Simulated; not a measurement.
K2HgO2 in space group I4/mmm (No. 139; Hg on 2a, O on 4e, K on 4e), the unnamed program at the PBE level (PAW), all energies at zero smearing, with the estimated change up to a 700 eV cutoff added, with one set of potentials and settings (totals compare only within such a set). Cell of 5 atoms (1 Hg, 2 O, 2 K): -18024.398 eV.

```json
[
 {"element": "Hg", "reference phase": "P6_3/mmc, 2 atoms in the cell", "E (eV/atom)": "-13813.4607"},
 {"element": "O", "reference phase": "C2/m, 4 atoms in the cell, spin-polarised", "E (eV/atom)": "-565.0000"},
 {"element": "K", "reference phase": "Im-3m, 1 atoms in the cell", "E (eV/atom)": "-1537.7858"}
]
```

Formation energy per atom, worked out: (-18024.398 − 1×(-13813.4607) − 2×(-565.0000) − 2×(-1537.7858))/5 = -1.073 eV/atom (-104 kJ per mol of atoms), at 0 K, without zero-point energy or fitted corrections.

The workflow started from an entry of the Crystallography Open Database (COD). Its standing as an ambient phase is unchecked. The PBE relaxation kept the symmetry of its start; its stability against distortions is not shown here. The references are the lowest solids computed at this level, not always the standard phases (solids in place of the gases). Scalar-relativistic: spin–orbit coupling is off unless named, which matters more the heavier the elements.

Potentials: the later of the program's two PAW sets.
